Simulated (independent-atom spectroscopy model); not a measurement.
# Data sheet for AgBiSCl₂ from an independent-atom model

Density 5.804 g/cm³ (from a cell in the Crystallography Open Database); formula mass 420 g/mol; mass fractions Ag 25.7 %, Bi 49.8 %, S 7.6 %, Cl 16.9 %.

**Ion backscattering.** Calculated for a thin film: kinematic factor at the mean atomic weight, Rutherford cross section in the laboratory frame with L'Ecuyer screening, area = atoms × cross section. Energy loss, isotope splitting and nuclear resonances are left out, resolution is ideal, and atoms about as light as the ion give no peak.

Conditions: 0.1 MeV ¹H ions, scattering angle 150°.

```
energy (keV)  assignment  relative intensity  kinematic factor  cross section (b/sr)
        88.9           S                 4.4            0.8893                  37.3
        89.9          Cl                10.0            0.8994                  42.0
        96.6          Ag                35.7            0.9657                   301
        98.2          Bi               100.0            0.9822                   843
```

**Neutron scattering length density.** Computed from tabulated neutron scattering lengths and cross sections; absorption goes as the wavelength, and magnetic scattering is left out.

Wavelength 0.5 Å.

```
Scattering length density                                : 3.04 × 10⁻⁶ Å⁻²
Critical q                                               : 0.0124 Å⁻¹
Absorption coefficient                                   : 0.303 cm⁻¹
Incoherent coefficient                                   : 0.0932 cm⁻¹
N × coherent cross section (no crystal structure)        : 0.313 cm⁻¹
1/e length, absorption and incoherent                    : 25.2 mm
X-ray scattering length density at Cu Kα (rₑNΣf₁, Henke) : 41.7 × 10⁻⁶ Å⁻²
```
